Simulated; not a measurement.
Data:

ZrCl4:
```
CELL_PARAMETERS angstrom
      6.36513     0.00000     0.00000
      0.00000     7.47734     0.00000
     -2.03304     0.00000     5.93931
ATOMIC_POSITIONS crystal
  Zr 0.00000 0.83034 0.75000
  Zr 0.00000 0.16966 0.25000
  Cl 0.74434 0.36641 0.01899
  Cl 0.25566 0.63359 0.98101
  Cl 0.25566 0.36641 0.48101
  Cl 0.74434 0.63359 0.51899
  Cl 0.22691 0.89381 0.49942
  Cl 0.77309 0.10619 0.50058
  Cl 0.77309 0.89381 0.00058
  Cl 0.22691 0.10619 0.99942
```

This is the r²SCAN+D4-relaxed structure.

All from the unnamed program at the r²SCAN+D4 level (PAW), unless another level is named. Predict the electron effective mass.

3.0, 4.6, 29 mₑ (principal values).

Next, the hole effective mass with spin–orbit coupling?

1.3, 1.4, 28 mₑ (principal values).

Give the formation energy from the elements (no fitted shifts).

-2.03 eV/atom.

Give the valence-band maximum.

at Γ.

Space group P2/c. The workflow started from a Materials Project entry (that database holds measured and hypothetical structures alike); the Crystallography Open Database files this formula in space group No. 13, but the cells were not matched. Its standing as an ambient phase is unchecked. Symmetry was held in the r²SCAN+D4 relaxation; whether a distortion lowers the energy is not shown. No spin polarisation was allowed. The references are the lowest solids computed at this level, not always the standard phases (solids in place of the gases). Scalar-relativistic: spin–orbit coupling is off unless named, which matters more the heavier the elements.

Potentials: the earlier of the program's two PAW sets. The files were generated under PBE; for other functionals the program regenerates the frozen cores, and for LDA and PBEsol the local potential too.

Edges and masses are those of Kohn–Sham bands, whose gap is no quasiparticle gap.
